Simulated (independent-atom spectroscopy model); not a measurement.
X-ray reflectivity of CaF₂ / MoS₂ / B₄C / GaAs

Calculated: specular X-ray reflectivity by Parratt recursion with Névot-Croce roughness and Henke factors; no beam divergence or background; θ is the grazing angle of incidence, not 2θ. Photon energy 8047.8 eV; layers from the top.

| layer | density (g/cm³) | thickness (nm) | roughness of its top (nm) |
| --- | --- | --- | --- |
| CaF₂ | 2.83 | 25.9 | 0.9 |
| MoS₂ | 4.42 | 3.03 | 0.19 |
| B₄C | 2.37 | 21.1 | 0.82 |
| GaAs | 5.32 | substrate | 0.6 |

(θ (°), log₁₀ R): (0.070, -0.01), (0.090, -0.01), (0.110, -0.02), (0.130, -0.02), (0.150, -0.03), (0.170, -0.03), (0.190, -0.04), (0.210, -0.06), (0.230, -0.10), (0.250, -0.13), (0.270, -0.39), (0.290, -0.32), (0.310, -0.50), (0.330, -1.65), (0.350, -0.97), (0.370, -1.36), (0.390, -1.90), (0.410, -1.30), (0.430, -1.29), (0.450, -1.73), (0.470, -2.88), (0.490, -2.45), (0.510, -2.61), (0.530, -3.32), (0.550, -2.14), (0.570, -1.84), (0.590, -1.91), (0.610, -2.35), (0.630, -3.47), (0.650, -3.48), (0.670, -3.41), (0.690, -3.66), (0.710, -2.78), (0.730, -2.45), (0.750, -2.45), (0.770, -2.75), (0.790, -3.32), (0.810, -3.37), (0.830, -3.26), (0.850, -3.52), (0.870, -3.61), (0.890, -3.20), (0.910, -3.06), (0.930, -3.21), (0.950, -3.57), (0.970, -3.61), (0.990, -3.44), (1.010, -3.54), (1.030, -3.98), (1.050, -4.23)

The reflectivity stays below one half from 0.27° on. Away from its ends the grid shows 10 minima deeper than 0.02 in log₁₀ R, and log₁₀ R is -4.2 at 1.05°.
